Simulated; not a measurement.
YN (rock salt, Fm-3m) at seven volumes, PBE in a plane-wave PAW code, scaled uniformly. One row is withheld.

```
V (Å³/atom)  P (GPa)
-----------  -------
13.432         18.33
13.875         11.23
14.318          5.17
14.761         -0.01
15.204             ?
15.646         -8.21
16.089        -11.45
```

Question: Fit the shown pressures and predict the withheld one.

Answer: P = (3/2)B₀(x^(7/2) − x^(5/2))[1 + (3/4)(B′ − 4)(x − 1)] with x = (V₀/V)^(2/3). Least squares on the six rows gives V₀ = 14.760 Å³/atom, B₀ = 159 GPa, B′ = 4.22. At V = 15.204, x = 0.9804 and P = -4.43 GPa. The run itself gave -4.43 GPa.

The PBE relaxation kept the symmetry of its start. The run is not spin-polarised.

Potentials: the later of the program's two PAW sets.
